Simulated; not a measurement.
Os:
```xyz
1
Lattice="2.5403 0.0000 0.0000 -1.2702 2.2000 0.0000 0.0000 0.0000 26.0000" Properties=species:S:1:pos:R:3 pbc="T T F"
Os     0.0000     0.0000    13.0000
```
The run is spin-polarised; directions of the spins, atom by atom: ↑.
Free-standing layer in the xy plane with vacuum along z and no interaction between images.

Relaxed with r²SCAN+D4.

Q: Tabulate the total density of states from r²SCAN+D4 (plane waves, PAW).

A: States/eV per cell of 1 atom, means over 0.25 eV bins, energy of the bin centre from the Fermi level.

```tsv
E (eV)	total
-7.90	0.13
-7.65	0.14
-7.40	0.15
-7.15	0.37
-6.90	0.73
-6.65	0.81
-6.40	1.04
-6.15	0.76
-5.90	0.58
-5.65	0.49
-5.40	0.43
-5.15	0.39
-4.90	0.37
-4.65	0.52
-4.40	0.94
-4.15	1.27
-3.90	1.56
-3.65	1.94
-3.40	1.82
-3.15	1.42
-2.90	1.16
-2.65	1.00
-2.40	1.19
-2.15	1.35
-1.90	1.35
-1.65	1.33
-1.40	1.43
-1.15	1.74
-0.90	1.82
-0.65	1.08
-0.40	1.09
-0.15	1.17
0.10	1.22
0.35	1.47
0.60	1.74
0.85	1.92
1.10	1.33
1.35	0.87
1.60	0.85
1.85	0.66
2.10	0.55
2.35	0.34
2.60	0.36
2.85	0.37
3.10	0.38
3.35	0.34
3.60	0.37
3.85	0.39
4.10	0.41
4.35	0.45
4.60	0.47
4.85	0.48
```

Space group P6/mmm (flat triangular-type). The layer was typed in or built on a layer type; whether it exists free-standing was not checked. It is flat by the symmetry kept. Symmetry was held in the r²SCAN+D4 relaxation; its stability against distortions is not shown here. The final state is ferromagnetic, chosen from 2 collinear starts compared on coarse meshes (ties went to the first, and starts can fall back to one state), not a proven ground state. Other orbital occupations within this spin state were not tried. The pairwise dispersion correction was not fitted to metals. Spin–orbit coupling is left out wherever it is not named.

Potentials: the later of the program's two PAW sets.
